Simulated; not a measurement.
Problem. Bulk modulus by a P(V) fit from LDA minus that from PBE (% of the latter), each on its own relaxed cell (plane waves, PAW; no spin–orbit coupling, no Hubbard U), over 33 phases of the class «carbides, borides and silicides»: what sign and size do you expect?

Solution. Median 11 %; eight in ten lie between 8 and 18 %, and 100 % are above zero.

Some cases that may be named, with their rank among the 33 from the lowest: Be2C, fluorite or antifluorite type 7 % (rank 3); CaB6, Pm-3m (Ca on 1b, B on 6e) 7 % (rank 4); NbC, rock salt 11 % (rank 16); ZrC, rock salt 11 % (rank 18); SiNi3, Cu3Au type 21 % (rank 31); SiSe2, Ibam (Se on 8j, Si on 4a) 1088 % (rank 33). The last is a selenide of weakly bound chains, not a silicide, though it was counted in the class. Its PBE cell relaxed far from the usual one, so its figure is an artefact, which alone lifts the mean over all 33 to 44 %; the median is the one to remember.

The phases are those computed here (of each formula those with measured values and the lowest at some level), not a balanced benchmark, and neither functional is the truth. Pairs that end in unlike spin orders or unlike minima (c/a over 6 % apart, 30 % for weakly bound crystals), magnets with 4f shells, solids of gases and phases set aside for tests are left out.

1 are weakly bound layers, chains or molecules. 1 relaxed far from the usual cell at some level.

Relaxed far from the usual cell of the phase: SiSe2, Ibam (Se on 8j, Si on 4a) with PBE. Began spin-polarised and lost the moments: SiNi3, Cu3Au type with PBE. Weakly bound layers, chains or molecules computed without a dispersion correction, so cells and soft constants are ill determined: SiSe2, Ibam (Se on 8j, Si on 4a) with LDA; SiSe2, Ibam (Se on 8j, Si on 4a) with PBE. All cells were relaxed under the symmetry of their starts (and spin orders); stability against distortions was not tested throughout. Named crystals with no word on spin ran without spin polarisation. Spin–orbit coupling is left out wherever it is not named.

Potentials: the later of the program's two PAW sets.

The program is a plane-wave DFT code.
